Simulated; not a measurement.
P2O5:
```
CELL_PARAMETERS angstrom
      9.27089     0.00000     0.00000
      0.00000     4.90271     0.00000
      0.00000     0.00000     7.22349
ATOMIC_POSITIONS crystal
  P  0.24393 0.25000 0.71108
  P  0.75607 0.75000 0.28892
  P  0.25607 0.75000 0.21108
  P  0.74393 0.25000 0.78892
  P  0.40096 0.25000 0.34828
  P  0.59904 0.75000 0.65172
  P  0.09904 0.75000 0.84828
  P  0.90096 0.25000 0.15172
  O  0.27656 0.25000 0.49627
  O  0.72344 0.75000 0.50373
  O  0.22344 0.75000 0.99627
  O  0.77656 0.25000 0.00373
  O  0.36261 0.25000 0.84035
  O  0.63739 0.75000 0.15965
  O  0.13739 0.75000 0.34035
  O  0.86261 0.25000 0.65965
  O  0.55008 0.25000 0.41069
  O  0.44992 0.75000 0.58931
  O  0.94992 0.75000 0.91069
  O  0.05008 0.25000 0.08931
  O  0.13777 0.99852 0.71991
  O  0.86223 0.00148 0.28009
  O  0.36223 0.00148 0.21991
  O  0.63777 0.99852 0.78009
  O  0.63777 0.50148 0.78009
  O  0.36223 0.49852 0.21991
  O  0.86223 0.49852 0.28009
  O  0.13777 0.50148 0.71991
```

Relaxed with r²SCAN. Special points in fractions of this cell's reciprocal vectors: Γ (0.000, 0.000, 0.000); X (0.500, 0.000, 0.000); S (0.500, 0.500, 0.000); Y (0.000, 0.500, 0.000); Z (0.000, 0.000, 0.500); U (0.500, 0.000, 0.500); R (0.500, 0.500, 0.500); T (0.000, 0.500, 0.500).

Task: List the band energies nearest the valence-band maximum at these points for plane-wave PAW r²SCAN.

Result: In eV from the valence-band maximum; about four levels below and three above (degenerate sets whole), none deeper than 8.9 eV; points with the same levels are listed once.

```csv
k,below,above
Γ,-0.30 -0.24 -0.17 0.00,6.15 6.76 7.67
X,-0.41 -0.41 -0.03 -0.03,6.53 6.53 7.72 7.72
S,-0.26 -0.26 -0.26 -0.26,8.52 8.52 8.52 8.52
Y,-0.39 -0.39 -0.17 -0.17,8.39 8.39 8.49 8.49
Z,-0.29 -0.29 -0.04 -0.04,7.06 7.06 7.30 7.30
U,-0.41 -0.41 -0.01 -0.01,7.05 7.05 7.32 7.32
R,-0.25 -0.25 -0.25 -0.25,8.32 8.32 8.32 8.32
T,-0.31 -0.31 -0.25 -0.25,8.13 8.13 8.54 8.54
```

Space group Pnma. The first step of the workflow began from a Materials Project structure, measured or hypothetical; the Crystallography Open Database files this formula in space group No. 62, but the cells were not matched. Its standing as an ambient phase is unchecked. The r²SCAN relaxation kept the symmetry of its start; its stability against distortions is not shown here. A crystal of weakly bound layers computed without a dispersion correction: the cell and the soft elastic constants depend strongly on that.

Potentials: the later of the program's two PAW sets.
